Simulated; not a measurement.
GaP (zinc blende, F-43m) at seven volumes, PBEsol in a plane-wave PAW code, scaled uniformly. One row is withheld.

| V (Å³/atom) | P (GPa) |
|---|---|
| 18.301 | 9.88 |
| 18.904 | 6.04 |
| 19.508 | 2.77 |
| 20.111 | 0.00 |
| 20.714 | -2.35 |
| 21.318 | -4.34 |
| 21.921 | ? |

Problem. Fit the shown pressures and predict the withheld one.

Solution. Third-order Birch–Murnaghan: P = (3/2)B₀(x^(7/2) − x^(5/2))[1 + (3/4)(B′ − 4)(x − 1)] with x = (V₀/V)^(2/3). Least squares on the six rows gives V₀ = 20.112 Å³/atom, B₀ = 84.88 GPa, B′ = 4.45. At V = 21.921, x = 0.9442 and P = -6.04 GPa. The run itself gave -6.03 GPa.

The cell was relaxed with PBEsol under the symmetry of its start. Scalar-relativistic: spin–orbit coupling is off unless named, which matters more the heavier the elements.

Potentials: the earlier of the program's two PAW sets. The files were generated under PBE; for other functionals the program regenerates the frozen cores, and for LDA and PBEsol the local potential too.
